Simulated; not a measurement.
## Property card for SiO2

SiO$_{2}$:
```
CELL_PARAMETERS angstrom
      5.02842     0.00000     0.00000
      0.00000     5.02842     0.00000
      0.00000     0.00000     7.01050
ATOMIC_POSITIONS crystal
  Si 0.20197 0.20197 0.00000
  Si 0.29803 0.70197 0.75000
  Si 0.79803 0.79803 0.50000
  Si 0.70197 0.29803 0.25000
  O  0.60185 0.73960 0.67830
  O  0.76040 0.10185 0.42830
  O  0.39815 0.26040 0.17830
  O  0.23960 0.89815 0.92830
  O  0.10185 0.76040 0.57170
  O  0.26040 0.39815 0.82170
  O  0.89815 0.23960 0.07170
  O  0.73960 0.60185 0.32170
```

Space group P4_32_12 (No. 96); conventional cell a = b = 5.028 Å, c = 7.011 Å, α = β = γ = 90.00°.

Method: PBEsol in a plane-wave PAW code. Structure relaxed to zero pressure with the same functional. Other levels are named where they apply.

### Cell and energy

```json
{
  "volume_per_atom": "14.77 Å³",
  "density": "2.25 g/cm³",
  "Formation energy from the elements (no fitted shifts)": "-2.81 eV/atom"
}
```

### Electronic structure

```json
{
  "band_gap": "5.57 eV (direct)",
  "valence_band_maximum": "at Γ",
  "conduction_band_minimum": "at Γ",
  "electron_effective_mass": "0.54 mₑ (isotropic)",
  "hole_effective_mass": "1.6, 1.9, 1.9 mₑ (principal values)",
  "HSE06 gap on the PBEsol cell": "7.40 eV"
}
```

### Mechanics

```json
{
  "Bulk modulus (Birch–Murnaghan fit)": "13.2 GPa",
  "Pressure derivative B′": "3.3",
  "Elastic constants (relaxed ions, GPa)": "C11 = 52.2, C12 = 3.1, C13 = -8.1, C33 = 43.8, C44 = 70.3, C66 = 26.0",
  "mechanical_stability": "stable (all eigenvalues of C positive)",
  "hill_bulk_and_shear_moduli": "13.3 and 39.5 GPa",
  "Young's modulus": "59.6 GPa",
  "Poisson's ratio": "-0.25",
  "debye_temperature_from_the_elastic_constants": "543 K"
}
```

### Dielectric response

```json
{
  "Electronic dielectric constant ε∞ (DFPT)": "2.28 (xx = yy), 2.27 (zz)",
  "Static dielectric constant ε0 (ions relaxed, cell fixed)": "4.15 (xx = yy), 3.94 (zz)",
  "Born charges (a third of the trace)": "Si +3.34, O -1.67 e"
}
```

### Phonons

```json
{
  "Highest zone-centre frequency (without LO–TO term)": "1177 cm⁻¹",
  "zone_centre_stability": "no imaginary mode at Γ",
  "dynamical_stability_on_the_path": "stable (no imaginary branch)",
  "zero_point_energy": "101.6 meV/atom",
  "Vibrational entropy at 300 K": "15.2 J/(K·mol of atoms)"
}
```

The first step of the workflow began from a Materials Project structure, measured or hypothetical; the Crystallography Open Database files this formula in space group No. 96, but the cells were not matched. It is not the phase usual at ambient conditions (space group No. 92, 152, 154). Symmetry was held in the PBEsol relaxation. The references are the lowest solids computed at this level, not always the standard phases (solids in place of the gases).

Potentials: the earlier of the program's two PAW sets. The files were generated under PBE; for other functionals the program regenerates the frozen cores, and for LDA and PBEsol the local potential too.
